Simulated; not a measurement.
**Calculated ¹⁴N nuclear quadrupole resonance for Sr3RhN3**

Cell: a Materials Project structure (computed, not necessarily an observed phase), atoms as given.

Space group P6_3/m (No. 176); a = 7.6895, c = 5.3063 Å, γ = 120.00°.

```csv
site,Wyckoff,site symmetry,x,y,z
Sr,6h,m..,0.9059,0.6367,0.2500
Rh,2c,-6..,0.6667,0.3333,0.7500
N,6h,m..,0.8935,0.5943,0.7500
```

One atom of each set is listed.

Method: Kohn–Sham DFT, PBE, plane waves and PAW (field gradients read without the response of the frozen cores, which leaves them typically 4 to 6 % off), scalar-relativistic, 420 eV cutoff, Γ-centred 5×5×6 k-points, Fermi–Dirac smearing 0.05 eV.

¹⁴N: I = 1, Q = 20.44 mb (year-2017 value). Static lattice, zero field.

(1) At which frequencies do the ¹⁴N NQR lines lie?

Results:

(1) For I = 1 the lines are ν± = (3/4)|C_Q|(1 ± η/3) and ν₀ = |C_Q|η/2.

```
site  atoms  V_zz (10²¹ V/m²)  C_Q (MHz)     η  line frequencies (MHz)
   N      6             -3.52      -1.74  0.45       0.393, 1.11, 1.50
```

With no gap above 0.1 eV, as in a metal, the gradients can converge slowly in k. Without spin–orbit coupling (the program notes it for Rh) the gradients can shift by some per cent, and by up to a factor of two, as the program warns. Semilocal functionals make gaps too small and can close them, so the real compound need not be a metal.

Timing: the run behind this (14 atoms in its input) needed 23 s (wall time) on one thread of Intel Xeon Platinum 8375C (Ice Lake), with a peak memory of 0.7 GiB. The command was `dft run input.yaml --threads 1 --pin off --max-ram 3072MiB --backend cpu --events-out ev --progress --plain --runs-dir out`. The host was shared with other jobs. The program was a development build.
